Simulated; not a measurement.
Data:

CaF₂:
```xyz
3
Lattice="0.0000 2.7555 2.7555 2.7555 0.0000 2.7555 2.7555 2.7555 0.0000" Properties=species:S:1:pos:R:3 pbc="T T T"
Ca     0.0000     0.0000     0.0000
F      1.3777     1.3777     1.3777
F      4.1332     4.1332     4.1332
```

This is the PBE-relaxed structure.

All from plane-wave PAW PBE, unless another level is named.

Give the Bader charges.

Ca +1.67, F -0.83 e.

Space group Fm-3m (fluorite). The cell was relaxed with PBE under the symmetry of its start.

Potentials: the later of the program's two PAW sets.
